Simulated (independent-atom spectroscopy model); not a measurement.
Simulated: angle-resolved photoelectron peak ratio of a uniform film on a substrate, with effective attenuation lengths from TPP-2M inelastic mean free paths (nominal band gaps) corrected for elastic scattering by the single-scattering albedo, Dirac-Hartree-Slater cross sections, magic-angle geometry in the dipole approximation. Angles are from the surface normal. Film TiSi₂ (3.61 g/cm³) on GaN (6.15 g/cm³), photon energy 1486.7 eV, peaks Ti 2p3/2 (film) and Ga 2p3/2 (substrate).

Attenuation lengths: 1.92 nm for the film peak in the film, 0.819 nm for the substrate peak in the film and 0.707 nm in the substrate.

Question: The model is R = R∞·[1 − exp(−d/(L_f cos θ))]/exp(−d/(L_s cos θ)), with L_f and L_s the lengths of the film and substrate peaks in the film, and R∞ = 0.3069 the ratio of the two bulk signals. How thick is the film?

| emission angle (°) | film/substrate ratio |
| --- | --- |
| 0 | 12.4 |
| 10 | 13.2 |
| 20 | 16.3 |
| 30 | 23.8 |
| 40 | 44.6 |
| 45 | 69.6 |
| 50 | 124 |
| 55 | 263 |

Answer: d = 3.2 nm. At normal emission 1 − exp(−d/L_f) = 0.811 and exp(−d/L_s) = 0.0201, which gives R ≈ 12.4.
